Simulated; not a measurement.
N in space group P4_2/mnm (No. 136; N on 4f) under volume change, r²SCAN+D4 (plane waves, PAW), shape and atoms relaxed at each volume.

| V (Å³/atom) | E − E(relaxed) (meV/atom) | P (GPa) | gap on the k-mesh (eV) |
|---|---|---|---|
| 19.625 | 1.7 | 0.32 | 7.45 |
| 20.272 | ___ | ___ | ___ |
| 20.919 | 0.2 | 0.07 | 7.61 |
| 21.566 | 0.0 | 0.00 | 7.69 |
| 22.213 | 0.1 | -0.07 | 7.76 |
| 22.860 | ___ | ___ | ___ |
| 23.507 | 1.0 | -0.15 | 7.88 |

**Question.** Fill in the missing entries.

**Answer.** 
- 20.272, E − E(relaxed) (meV/atom): 0.7
- 20.272, P (GPa): 0.19
- 20.272, gap on the k-mesh (eV): 7.54
- 22.860, E − E(relaxed) (meV/atom): 0.5
- 22.860, P (GPa): -0.11
- 22.860, gap on the k-mesh (eV): 7.82

**Question.** What does a third-order Birch–Murnaghan fit give for V₀, B₀ and B′?

**Answer.** V₀ = 21.50 Å³/atom, B₀ = 2.4 GPa, B′ = 8.5.

**Question.** How does the gap respond to pressure near equilibrium?

**Answer.** dE_g/d ln V ≈ 2.4 eV, so dE_g/dP = −(dE_g/d ln V)/B₀ ≈ -970 meV/GPa (for the gap sampled on this mesh).

The workflow started from a Materials Project entry (that database holds measured and hypothetical structures alike); the Crystallography Open Database copy checked does not list it. It is not the usual solid phase (space group No. 205). The r²SCAN+D4 relaxation kept the symmetry of its start; phonons on a q-mesh show weakly imaginary modes. The substance is a gas or liquid at ambient conditions.

Potentials: the later of the program's two PAW sets.
